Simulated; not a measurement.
SiNi in space group Pnma (No. 62; Ni on 4c, Si on 4c) at seven volumes, DFT-PBEsol with PAW potentials, shape and atoms relaxed at each. One row is withheld.

```json
[
 {"V (Å³/atom)": "10.741", "P (GPa)": "?"},
 {"V (Å³/atom)": "11.095", "P (GPa)": "12.90"},
 {"V (Å³/atom)": "11.449", "P (GPa)": "5.97"},
 {"V (Å³/atom)": "11.803", "P (GPa)": "0.00"},
 {"V (Å³/atom)": "12.158", "P (GPa)": "-5.07"},
 {"V (Å³/atom)": "12.512", "P (GPa)": "-9.36"},
 {"V (Å³/atom)": "12.866", "P (GPa)": "-12.95"}
]
```

Q: Fit the shown pressures and predict the withheld one.

A: Third-order Birch–Murnaghan: P = (3/2)B₀(x^(7/2) − x^(5/2))[1 + (3/4)(B′ − 4)(x − 1)] with x = (V₀/V)^(2/3). Least squares on the six rows gives V₀ = 11.803 Å³/atom, B₀ = 182.1 GPa, B′ = 4.44. At V = 10.741, x = 1.0649 and P = 21.18 GPa. The run itself gave 20.50 GPa.

The PBEsol relaxation kept the symmetry of its start. The workflow began spin-polarised and lost its moments.

Potentials: the later of the program's two PAW sets.
